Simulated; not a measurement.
hypothetical WGe₂ (fluorite type, space group Fm-3m)

```xyz
3
Lattice="0.0000 3.0391 3.0391 3.0391 0.0000 3.0391 3.0391 3.0391 0.0000" Properties=species:S:1:pos:R:3 pbc="T T T"
W      0.0000     0.0000     0.0000
Ge     1.5195     1.5195     1.5195
Ge     4.5586     4.5586     4.5586
```

The slice is a {100} plane (indices of the conventional cell) through the point (0.000, 0.000, 0.000) (fractional), spanned by u = [100] and v = [0 1 -1] in vectors of this cell: u (4.30 Å) and v (4.30 Å, at 90° to u). It covers one period; positions are fractions (u, v).

All values below come from r2SCAN (plane waves to 500 eV, PAW, scalar-relativistic). k mesh 13×13×13. These are valence fields of a PAW run, semicore shells included where kept as valence: close to a nucleus they are smooth pseudo fields. Spin-orbit coupling is left out, though W is heavy. WGe2 is run without spin polarisation. WGe2 was placed on the fluorite prototype; in this space group it isn't among the measured cells at hand, so it is a hypothetical phase, unless it forms under other conditions. WGe2 was relaxed with its symmetry unable to fall.

### Question
Sketch the electrostatic potential energy of an electron, from the cell's mean on this plane as a map.

### Answer
| v \ u | 0.00 | 0.15 | 0.30 | 0.45 | 0.60 | 0.75 | 0.90 |
|---|---|---|---|---|---|---|---|
| 0.90 | x | x | 5.1 | 8.3 | 8.1 | <2.0 | x |
| 0.75 | <2.0 | 3.0 | 8.8 | 9.9 | 9.8 | 7.5 | <2.0 |
| 0.60 | 7.6 | 8.7 | 10.2 | 10.6 | 10.6 | 9.8 | 8.1 |
| 0.45 | 7.7 | 8.8 | 10.2 | 10.7 | 10.6 | 9.9 | 8.3 |
| 0.30 | 3.8 | 6.4 | 9.5 | 10.2 | 10.2 | 8.8 | 5.1 |
| 0.15 | x | x | 6.4 | 8.8 | 8.7 | 3.0 | x |
| 0.00 | x | x | 3.8 | 7.8 | 7.6 | <2.0 | x |

Values: electrostatic potential energy of an electron, from the cell's mean, in eV. Points within 1 Å of a nucleus are blanked (x), as the pseudised field means little there. Values under 2 eV are set to 2. The zero, the cell's mean, hangs on the PAW cores.
